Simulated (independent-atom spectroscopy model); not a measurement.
# X-ray reflectivity of Ru / Si₃N₄ / BN / Si

Calculated: specular X-ray reflectivity by Parratt recursion with Névot-Croce roughness and Henke factors; no beam divergence or background; θ is the grazing angle of incidence, not 2θ. Photon energy 6930.3 eV; layers from the top.

```
layer  density (g/cm³)  thickness (nm)  roughness of its top (nm)
   Ru            11.51            3.85                       0.64
Si₃N₄             2.93            4.14                       0.72
   BN             1.88            5.01                       0.12
   Si             2.33       substrate                       0.34
```

```csv
θ (°),log₁₀ R
0.1,-0.02
0.15,-0.03
0.2,-0.04
0.25,-0.07
0.3,-0.20
0.35,-0.27
0.4,-0.34
0.45,-0.44
0.5,-0.56
0.55,-0.70
0.6,-0.86
0.65,-1.02
0.7,-1.16
0.75,-1.28
0.8,-1.40
0.85,-1.52
0.9,-1.66
0.95,-1.81
1,-1.98
1.05,-2.16
1.1,-2.35
1.15,-2.55
1.2,-2.78
1.25,-3.04
1.3,-3.40
1.35,-3.92
1.4,-4.66
1.45,-4.37
1.5,-3.94
1.55,-3.74
1.6,-3.68
1.65,-3.70
1.7,-3.79
1.75,-3.91
1.8,-4.03
1.85,-4.13
1.9,-4.18
1.95,-4.21
2,-4.25
2.05,-4.31
2.1,-4.38
2.15,-4.45
2.2,-4.51
2.25,-4.55
2.3,-4.61
2.35,-4.69
2.4,-4.83
2.45,-5.03
2.5,-5.34
2.55,-5.83
```

The reflectivity stays below one half from 0.4° on. Away from its ends the grid shows 1 minimum deeper than 0.02 in log₁₀ R, and log₁₀ R is -5.8 at 2.55°.
